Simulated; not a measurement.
**Question.** Each is relaxed and computed with LDA (plane waves, PAW). Which alone has an imaginary phonon mode on a q-mesh?
A) WO3, Cmcm (W on 4c, O on 4b, O on 8g)
B) PbO, P4/nmm (Pb on 2c, O on 2a)
C) CeO2, fluorite
D) MgO, P6_3/mmc (Mg on 2c, O on 2d)

**Answer.** A, WO3, Cmcm (W on 4c, O on 4b, O on 8g). WO3: gap 1.23 eV (indirect), lowest mode -41 cm⁻¹; CeO2: gap 2.02 eV (indirect), lowest mode 0 cm⁻¹; MgO: gap 3.49 eV (direct), lowest mode 0 cm⁻¹; PbO: gap 1.05 eV (indirect), lowest mode 0 cm⁻¹. In CeO2 the 4f shell is in the valence and formally empty. Not the usual ambient phase: MgO, P6_3/mmc (Mg on 2c, O on 2d). Standing as an ambient phase not checked: WO3, Cmcm (W on 4c, O on 4b, O on 8g). Weakly bound layers, chains or molecules computed without a dispersion correction, so cells and soft constants are ill determined: PbO, P4/nmm (Pb on 2c, O on 2a). All cells were relaxed under the symmetry of their starts, so an imaginary mode (printed as negative) marks a distortion that this symmetry or cell held back. Rows with no word on spin ran without spin polarisation. No Hubbard U is applied. Scalar-relativistic: spin–orbit coupling is off unless named, which matters more the heavier the elements.

Potentials: the later of the program's two PAW sets.
